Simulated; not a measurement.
Input file for the program:

Input:
```yaml
crystal:
  lattice:
    - [5.2760014679, 0.0, 0.0]
    - [0.0, 6.4717228509, 0.0]
    - [0.0, 0.0, 4.9938509678]
  atoms:
    - { symbol: N, position: [0.0483333722, 0.0956052839, 0.346969848] }
    - { symbol: N, position: [0.9516666278, 0.9043947161, 0.846969848] }
    - { symbol: N, position: [0.4516666278, 0.5956052839, 0.846969848] }
    - { symbol: N, position: [0.5483333722, 0.4043947161, 0.346969848] }
    - { symbol: N, position: [0.1088573543, 0.6554627844, 0.4098511442] }
    - { symbol: N, position: [0.8911426457, 0.3445372156, 0.9098511442] }
    - { symbol: N, position: [0.3911426457, 0.1554627844, 0.9098511442] }
    - { symbol: N, position: [0.6088573543, 0.8445372156, 0.4098511442] }
    - { symbol: Si, position: [0.0702102713, 0.1254857829, 0.9994617478] }
    - { symbol: Si, position: [0.9297897287, 0.8745142171, 0.4994617478] }
    - { symbol: Si, position: [0.4297897287, 0.6254857829, 0.4994617478] }
    - { symbol: Si, position: [0.5702102713, 0.3745142171, 0.9994617478] }
    - { symbol: Mg, position: [0.084050279, 0.6227533698, 0.9877172601] }
    - { symbol: Mg, position: [0.915949721, 0.3772466302, 0.4877172601] }
    - { symbol: Mg, position: [0.415949721, 0.1227533698, 0.4877172601] }
    - { symbol: Mg, position: [0.584050279, 0.8772466302, 0.9877172601] }
kpoints:
  mp_grid: { grid: [5, 4, 5] }
basis: { xc_grid: 2 }
hamiltonian:
  xc: pbesol
  pseudopotentials: { kind: paw }
scf:
  occupations: { method: fixed }
output:
  optics: { e_range: [0.0, 15.0], de: 0.05, sigma: 0.1, bands: { spectra_wanted_up_to: 12 eV } }
```

Output (shortened):

```
output.optics: the spectra are integrated over the Brillouin zone by k·p interpolation around the k-points, where levels, occupations, output.optics.sigma and …
Pseudopotential: N, paw, valence charge 5
Pseudopotential: Si, paw, valence charge 4
Pseudopotential: Mg, paw, valence charge 10
Functional definition: PBEsol
Crystal: 16 atoms, lattice volume = 170.514 Å³
Basis set: ecut = 420 eV, 3349 PW (Γ), exchange–correlation on 72×90×72 points (8 copies of the dense FFT grid, shifted against one another)
Bands: 64, of which v1, the nominal top of the filled ones, is band 48 counted from 1 (47 counted from 0)
Symmetry: 4 space group operations
Space group: Pna21 (ITA 33), of the structure as read, at distance tolerance 5.5e-5 Å
k-points: 27 of 100 (time reversal used)
SCF iter   1: F=—  HF=-13182.437673 eV  |F-HF|=—  |Δ(HF+E_count)|=         —  Δρ=1.00e-2  dr2=1.72e-1  ethr=1.77e-3  ⟨swp⟩=5.0  Hψ=6497  notcnv=0  defer=369
preconditioner: auto → Resta (q_TF=auto, 2.479 Å⁻¹)
SCF iter   2: F=—  HF=-13182.384946 eV  |F-HF|=—  |Δ(HF+E_count)|=   5.27e-2  Δρ=1.78e-3  dr2=4.53e-3  ethr=1.79e-4  ⟨swp⟩=2.0  Hψ=2631  notcnv=0  defer=378
SCF iter   3: F=—  HF=-13182.384078 eV  |F-HF|=—  |Δ(HF+E_count)|=   8.68e-4  Δρ=8.59e-4  dr2=9.83e-4  ethr=4.72e-6  ⟨swp⟩=2.6  Hψ=2529  notcnv=0  defer=378
SCF iter   4: F=—  HF=-13182.384039 eV  |F-HF|=—  |Δ(HF+E_count)|=   3.96e-5  Δρ=1.33e-4  dr2=2.35e-5  ethr=1.02e-6  ⟨swp⟩=2.0  Hψ=2330  notcnv=0  defer=346
SCF iter   5: F=—  HF=-13182.384071 eV  |F-HF|=—  |Δ(HF+E_count)|=   3.23e-5  Δρ=3.67e-5  dr2=1.56e-6  ethr=2.45e-8  ⟨swp⟩=2.9  Hψ=3148  notcnv=0  defer=273
SCF iter   6: F=—  HF=-13182.384070 eV  |F-HF|=—  |Δ(HF+E_count)|=   9.25e-7  Δρ=7.36e-6  dr2=8.73e-8  ethr=1.62e-9  ⟨swp⟩=2.0  Hψ=2100  notcnv=0  defer=263
SCF iter   7: F=—  HF=-13182.384070 eV  |F-HF|=—  |Δ(HF+E_count)|=   7.92e-9  Δρ=4.22e-6  dr2=2.85e-8  ethr=9.10e-11  ⟨swp⟩=2.0  Hψ=2330  notcnv=0  defer=263
SCF iter   8: F=—  HF=-13182.384070 eV  |F-HF|=—  |Δ(HF+E_count)|=   2.05e-9  Δρ=1.47e-6  dr2=3.38e-9  ethr=2.97e-11  ⟨swp⟩=2.0  Hψ=1882  notcnv=0  defer=263
SCF iter  10: F=-13182.384070 eV  HF=-13182.384070 eV  |F-HF|=1.82e-12  |Δ(HF+E_count)|=  1.09e-11  Δρ=4.91e-8  dr2=3.35e-12  ethr=1.00e-12  ⟨swp⟩=12.2  Hψ=8283  notcnv=0
SCF 1 converged in 10 iterations: F = -13182.384070 eV  dr2 = 3.35e-12
NSCF: frozen V_eff on 27 k-points
Optics k sum: 0 of 27 k-points
Optics k sum: 2 of 27 k-points
Optics k sum: 3 of 27 k-points
Optics k sum: 5 of 27 k-points
Optics k sum: 6 of 27 k-points
Optics k sum: 7 of 27 k-points
Optics k sum: 9 of 27 k-points
Optics k sum: 10 of 27 k-points
Optics k sum: 11 of 27 k-points
Optics k sum: 13 of 27 k-points
Optics k sum: 14 of 27 k-points
Optics k sum: 15 of 27 k-points
Optics k sum: 17 of 27 k-points
Optics k sum: 18 of 27 k-points
Optics k sum: 19 of 27 k-points
Optics k sum: 21 of 27 k-points
Optics k sum: 22 of 27 k-points
Optics k sum: 23 of 27 k-points
Optics k sum: 25 of 27 k-points
Optics k sum: 26 of 27 k-points
Optics k sum: 27 of 27 k-points
Optics k sum: 0 of 27 k-points
Optics k sum: 2 of 27 k-points
Optics k sum: 3 of 27 k-points
Optics k sum: 5 of 27 k-points
Optics k sum: 6 of 27 k-points
Optics k sum: 7 of 27 k-points
Optics k sum: 9 of 27 k-points
Optics k sum: 10 of 27 k-points
Optics k sum: 11 of 27 k-points
Optics k sum: 13 of 27 k-points
Optics k sum: 14 of 27 k-points
Optics k sum: 15 of 27 k-points
Optics k sum: 17 of 27 k-points
Optics k sum: 18 of 27 k-points
Optics k sum: 19 of 27 k-points
Optics k sum: 21 of 27 k-points
Optics k sum: 22 of 27 k-points
Optics k sum: 23 of 27 k-points
Optics k sum: 25 of 27 k-points
Optics k sum: 26 of 27 k-points
Optics k sum: 27 of 27 k-points
NSCF: frozen V_eff on 1 k-points
NSCF: frozen V_eff on 1 k-points
NSCF: frozen V_eff on 1 k-points
NSCF: frozen V_eff on 1 k-points
NSCF: frozen V_eff on 1 k-points
NSCF: frozen V_eff on 1 k-points
output.optics: what the bands over the 100 summed would add to eps1, eps2 and the energy-loss function is held between a lower and an upper bound (7 Lanczos …
SCF converged after 10 iterations
Free energy (F): -13182.384070 eV
Harris-Foulkes:  -13182.384070 eV  (|F-HF|=1.82e-12)
Internal energy: -13182.384070 eV  (E = F + TS)
E sigma→0 (E₀):  -13182.384070 eV
Fermi energy:    7.748596 eV
--- Per-component energies (eV) ---
  E_band       = -1153.947828
  E_kinetic    = 1557.034599
  E_local      = -7806.006493  (includes V_loc(G=0)·N_el)
  E_nonlocal   = 844.925201
  E_hartree    = 2741.642955
  E_xc         = -826.351292
  E_vxc        = -966.571737  (∫ρ·V_xc dr)
  E_paw        = -4099.973687  (= ΣΔE_a)
  E_vpaw       = -266.616136  (= ΣTr[D̂ρ^β])
  E_aug_tail   = 0.000808  (compensation charges beyond the density's cutoff)
  E_ewald      = -5594.242643
  E_core_change = 0.586482  (= ΣΔE_core)
  E_smearing   =  0.000000  (= −TS)
  E_closure    =  0.000000  (closes the sum)
  Σ components = -13182.384070   (vs F -13182.384070, Δ=0.00e0)
  [band-id]    e_kinetic+e_local+e_nonlocal+2·e_hartree+e_vxc+e_vpaw+e_augmentation_tail = -1153.947848   (vs E_band -1153.947828, Δ=-2.02e-5)
--- Band table (eV; the first three rows and the last of 27) ---
  k-point 0: bands = ["-64.9740", "-64.9723", "-64.9722", "-64.9706", "-31.9540", "-31.9507", "-31.9455", "-31.9356", "-31.9342", "-31.9280", "-31.9202", "-31.9201", "-31.9080", "-31.9028", "-31.9018", "-31.8962", "-8.3654", "-6.8747", "-6.7609", "-5.4306", …
  k-point 1: bands = ["-64.9738", "-64.9724", "-64.9722", "-64.9708", "-31.9537", "-31.9511", "-31.9446", "-31.9353", "-31.9345", "-31.9277", "-31.9225", "-31.9219", "-31.9065", "-31.9019", "-31.9013", "-31.8963", "-8.2254", "-6.8921", "-6.7399", "-5.4967", …
  k-point 2: bands = ["-64.9734", "-64.9728", "-64.9717", "-64.9712", "-31.9530", "-31.9519", "-31.9420", "-31.9384", "-31.9316", "-31.9271", "-31.9265", "-31.9246", "-31.9040", "-31.9025", "-31.8988", "-31.8971", "-7.8363", "-7.3120", "-6.3603", "-5.8229", …
  k-point 26: bands = ["-64.9726", "-64.9726", "-64.9719", "-64.9719", "-31.9485", "-31.9478", "-31.9436", "-31.9430", "-31.9326", "-31.9297", "-31.9286", "-31.9257", "-31.9011", "-31.9002", "-31.8987", "-31.8981", "-7.1729", "-7.1649", "-6.5766", "-6.5659", …
```

Cost: about 5 core-minutes (a rough figure) on shared cores.

Space group Pna2_1. The cell was relaxed with PBEsol under the symmetry of its start; of distortions, only those at the zone centre were tested.

Potentials: the later of the program's two PAW sets.

The program is a plane-wave DFT code.
